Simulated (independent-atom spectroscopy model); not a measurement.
**X-ray reflectivity of ZrO₂ / GaAs / Si**

Model calculation of the specular X-ray reflectivity by Parratt recursion with Névot-Croce roughness and Henke factors; no beam divergence or background; θ is the grazing angle of incidence, not 2θ. Photon energy 17479.3 eV; layers from the top.

```tsv
layer	density (g/cm³)	thickness (nm)	roughness of its top (nm)
ZrO₂	4.86	21.6	0.91
GaAs	4.95	8.01	0.82
Si	2.33	substrate	0.46
```

| θ (°) | log₁₀ R |
| --- | --- |
| 0.07 | -0.01 |
| 0.09 | -0.01 |
| 0.11 | -0.01 |
| 0.13 | -0.04 |
| 0.15 | -1.08 |
| 0.17 | -0.83 |
| 0.19 | -1.85 |
| 0.21 | -1.67 |
| 0.23 | -1.78 |
| 0.25 | -2.90 |
| 0.27 | -2.19 |
| 0.29 | -2.48 |
| 0.31 | -3.50 |
| 0.33 | -2.61 |
| 0.35 | -2.83 |
| 0.37 | -4.69 |
| 0.39 | -3.12 |
| 0.41 | -3.12 |
| 0.43 | -4.24 |
| 0.45 | -3.79 |
| 0.47 | -3.50 |
| 0.49 | -4.22 |
| 0.51 | -4.48 |
| 0.53 | -3.86 |
| 0.55 | -4.26 |
| 0.57 | -5.40 |
| 0.59 | -4.22 |
| 0.61 | -4.32 |
| 0.63 | -5.37 |
| 0.65 | -4.75 |
| 0.67 | -4.56 |
| 0.69 | -5.13 |
| 0.71 | -5.39 |
| 0.73 | -4.91 |
| 0.75 | -5.18 |
| 0.77 | -5.76 |
| 0.79 | -5.26 |
| 0.81 | -5.28 |
| 0.83 | -5.74 |
| 0.85 | -5.62 |
| 0.87 | -5.49 |
| 0.89 | -5.76 |
| 0.91 | -5.95 |
| 0.93 | -5.79 |
| 0.95 | -5.91 |
| 0.97 | -6.17 |
| 0.99 | -6.10 |
| 1.01 | -6.11 |
| 1.03 | -6.30 |
| 1.05 | -6.36 |
| 1.07 | -6.33 |
| 1.09 | -6.44 |
| 1.11 | -6.56 |
| 1.13 | -6.57 |
| 1.15 | -6.63 |
| 1.17 | -6.76 |
| 1.19 | -6.82 |
| 1.21 | -6.86 |
| 1.23 | -6.96 |
| 1.25 | -7.04 |

The reflectivity stays below one half from 0.15° on. Away from its ends the grid shows 15 minima deeper than 0.02 in log₁₀ R, and log₁₀ R is -7.0 at 1.25°. Above the critical angle this step would barely resolve the fastest fringes.
